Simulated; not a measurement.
K2PtCl4:
```xyz
7
Lattice="6.9571 0.0000 0.0000 0.0000 6.9571 0.0000 0.0000 0.0000 4.1304" Properties=species:S:1:pos:R:3 pbc="T T T"
K      0.0000     3.4785     2.0652
K      3.4785     0.0000     2.0652
Pt     0.0000     0.0000     0.0000
Cl     1.6231     5.3340     0.0000
Cl     5.3340     1.6231     0.0000
Cl     1.6231     1.6231     0.0000
Cl     5.3340     5.3340     0.0000
```

Cartesian axes are those of the cell as given.

**Question.** Give the high-frequency dielectric tensor and the Born effective charge tensors of the independent atoms from DFPT, PBEsol (plane waves, PAW).

**Answer.** 
ε∞:
```
2.96  0.00  0.00
0.00  2.96  0.00
0.00  0.00  2.55
```
Z* of atom 1 (K), rows: field, columns: displacement, in e:
```
0.67  0.00  0.00
0.00  1.62  0.00
0.00  0.00  1.28
```
Z* of atom 3 (Pt), rows: field, columns: displacement, in e:
```
 0.81   0.00   0.00
 0.00   0.81   0.00
 0.00   0.00  -0.36
```
Z* of atom 4 (Cl), rows: field, columns: displacement, in e:
```
-0.78   0.28   0.00
 0.28  -0.78   0.00
 0.00   0.00  -0.55
```

Space group P4/mmm. The first step of the workflow began from a Materials Project structure, measured or hypothetical; the Crystallography Open Database files this formula in space group No. 123, but the cells were not matched. Whether it is the stable phase at ambient conditions was not checked. The PBEsol relaxation kept the symmetry of its start; its stability against distortions is not shown here. No spin polarisation was allowed. Spin–orbit coupling is left out wherever it is not named.

Potentials: the later of the program's two PAW sets.
